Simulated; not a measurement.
## PaBr$_{3}$O: relaxation

Run with:

```bash
dft run input.yaml --threads 2 --pin off --max-ram 3584MiB --backend cpu --events-out ev --progress --plain --runs-dir out
```

Input:

```yaml
crystal:
  lattice:
    - [0.0, 3.862926, 0.0]
    - [8.437863, -1.931463, 0.0]
    - [3.739484, 0.0, -8.530929]
  atoms:
    - { symbol: O, position: [0.731, 0.462, 0.579] }
    - { symbol: O, position: [0.269, 0.538, 0.421] }
    - { symbol: Pa, position: [0.196, 0.392, 0.6849] }
    - { symbol: Pa, position: [0.804, 0.608, 0.3151] }
    - { symbol: Br, position: [0.33, 0.66, 0.7505] }
    - { symbol: Br, position: [0.67, 0.34, 0.2495] }
    - { symbol: Br, position: [0.6169, 0.2338, 0.9341] }
    - { symbol: Br, position: [0.3831, 0.7662, 0.0659] }
    - { symbol: Br, position: [0.0479, 0.0958, 0.6497] }
    - { symbol: Br, position: [0.9521, 0.9042, 0.3503] }
  symmetry: { tolerance: 0.0003 }
kpoints:
  mp_grid: { grid: [6, 6, 2], shift: [0, 0, 0] }
magnetization:
  spin_polarized: false
scf:
  occupations: { method: fermi_dirac }
  lower_state_search: "off"
hamiltonian:
  pseudopotentials: { kind: paw }
  xc: r2scan
basis:
  ecutwfc: 500
  fft_grid_basis: typed
relax:
  max_steps: 60
  cell: { p_target: 0.0 }
  f_tol: 0.03
output:
  forces: true
  stress: true
  eigenvalues: true
  bader: false
  populations: true
  elf: true
  write_potential: true
  volumetric_format: npy
  dos:
    e_range: [-12, 8]
    de: 0.05
    projected: { site_lists: { Br: [Br], O: [O], Pa: [Pa] } }
  write_density: true
checkpoint:
  read: saved_state
```

Origin of the cell: a database entry, scaled a little.

The smearing width isn't typed, so it takes its default of 0.1 eV.

The saved state is a converged single point of the same cell.

Steps («new basis» is an SCF on plane waves selected anew at the same cell):

```tsv
step	ΔF (meV/atom)	max force component (eV/Å)	P (GPa)	volume (Å³)	SCF iterations	step was
1	0.0	1.150	5.60	278.06	10	accepted
2	-34.2	0.867	-1.89	304.20	9	accepted
3	-48.9	0.157	-0.06	306.53	8	accepted
4	-50.5	0.052	0.20	310.14	7	accepted
5	-51.6	0.148	-0.05	312.69	7	accepted
6	-51.9	0.080	-0.26	313.42	8	accepted
7	-52.0	0.082	-0.21	314.35	8	accepted
8	-52.3	0.051	0.07	313.66	7	accepted
9	-52.5	0.007	0.02	311.94	7	accepted
10	-52.5	0.018	-0.04	311.55	10	accepted
11	-52.6	0.020	-0.04	311.36	8	accepted
12	-52.6	0.018	-0.04	311.00	9	accepted
13	-52.7	0.042	-0.05	310.65	9	accepted
14	-52.7	0.054	-0.19	310.01	9	rejected
15	-52.9	0.029	0.04	310.87	11	accepted
16	-52.5	0.121	-0.14	310.63	9	rejected
17	-53.0	0.014	0.00	310.81	10	accepted
18	-53.1	0.033	-0.04	310.75	9	accepted
19	-53.3	0.058	-0.10	310.57	9	accepted
20	-53.5	0.086	-0.23	310.00	8	accepted
21	-53.7	0.082	-0.23	309.32	7	accepted
22	-53.5	0.081	-0.01	306.27	8	rejected
23	-53.9	0.111	0.19	307.19	11	accepted
24	-54.1	0.008	0.00	306.71	6	accepted
25	-54.1	0.009	0.01	306.27	10	accepted
26	-54.7	0.009	0.01	306.27	7	new basis
```

The starting structure.

Space group C2/m (No. 12); the run's cell has a = 3.863 Å, b = 8.656 Å, c = 9.315 Å, α = 66.96°, β = 90.00°, γ = 102.89°. Shortest distances: O–Pa 2.14 Å, O–O 2.36 Å, Br–Pa 2.57 Å, Br–O 3.09 Å, Br–Br 3.40 Å.

The relaxed structure.

Space group C2/m (No. 12); the run's cell has a = 4.012 Å, b = 8.942 Å, c = 9.979 Å, α = 62.17°, β = 90.00°, γ = 102.96°. Shortest distances: O–Pa 2.19 Å, O–O 2.48 Å, Br–Pa 2.66 Å, Br–O 3.04 Å.

```yaml
crystal:
  lattice:
    - [0.00000, 4.01226, 0.00000]
    - [8.70242, -2.00613, -0.45503]
    - [4.31678, 0.00000, -8.99735]
  atoms:
    - { symbol: O, position: [0.73248, 0.46495, 0.58215] }
    - { symbol: O, position: [0.26752, 0.53505, 0.41785] }
    - { symbol: Pa, position: [0.21406, 0.42812, 0.68040] }
    - { symbol: Pa, position: [0.78594, 0.57188, 0.31960] }
    - { symbol: Br, position: [0.37541, 0.75082, 0.64521] }
    - { symbol: Br, position: [0.62459, 0.24918, 0.35479] }
    - { symbol: Br, position: [0.66799, 0.33598, 0.92447] }
    - { symbol: Br, position: [0.33201, 0.66402, 0.07553] }
    - { symbol: Br, position: [0.04719, 0.09439, 0.74362] }
    - { symbol: Br, position: [0.95281, 0.90561, 0.25638] }
```

| Property | Result |
| --- | --- |
| Free energy lowered by | 54.7 meV/atom |
| Volume change | 10.14 % |
| Final pressure | 0.01 GPa |
| Relaxation steps listed | 26 |
| Formation energy (elements under the same functional, gases as molecules, uncorrected) | -2.299 eV/atom |

Caveats: no spin-orbit coupling, though heavy elements are present; the relaxation held the start's symmetry, so the end may be a saddle point.

Time: 17 min on 2 threads of Arm Neoverse V1 (shared host), peak memory 1.5 GiB, from a saved density.
